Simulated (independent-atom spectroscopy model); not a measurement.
Simulated: specular X-ray reflectivity by Parratt recursion with Névot-Croce roughness and Henke factors; no beam divergence or background; θ is the grazing angle of incidence, not 2θ. Photon energy 8047.8 eV (λ = 1.5406 Å).

Question: A film of Cr lies on Si (density 2.33 g/cm³, roughness 0.44 nm). What thickness, density and surface roughness give this curve?

```
θ (°)  log₁₀ R
 0.08    -0.02
 0.11    -0.03
 0.14    -0.04
 0.17    -0.05
  0.2    -0.07
 0.23    -0.08
 0.26    -0.11
 0.29    -0.14
 0.32    -0.21
 0.35    -0.44
 0.38    -0.95
 0.41    -0.94
 0.44    -1.41
 0.47    -1.74
  0.5    -1.48
 0.53    -1.68
 0.56    -2.38
 0.59    -2.25
 0.62    -1.98
 0.65    -2.15
 0.68    -2.82
 0.71    -2.95
 0.74    -2.47
 0.77    -2.47
  0.8    -2.92
 0.83    -3.89
 0.86    -3.08
 0.89    -2.83
 0.92    -3.00
 0.95    -3.72
 0.98    -4.13
 1.01    -3.33
 1.04    -3.22
 1.07    -3.51
  1.1    -4.63
 1.13    -4.20
 1.16    -3.62
 1.19    -3.60
 1.22    -4.00
 1.25    -5.64
 1.28    -4.36
 1.31    -3.94
 1.34    -3.98
 1.37    -4.44
  1.4    -5.61
 1.43    -4.56
 1.46    -4.25
 1.49    -4.33
 1.52    -4.81
 1.55    -5.45
```

Answer: The curve was made with thickness 29.3 nm, density 6.14 g/cm³ and roughness 0.86 nm. In a fit the fringe spacing fixes the thickness, the fringe contrast, and the critical angle where the film's is the higher one, the density, and the decay at high angle the roughness. Three successive clear minima on this grid, from 1.1° to 1.4°, give λ/(2Δsin θ) ≈ 29 nm without a refraction correction.
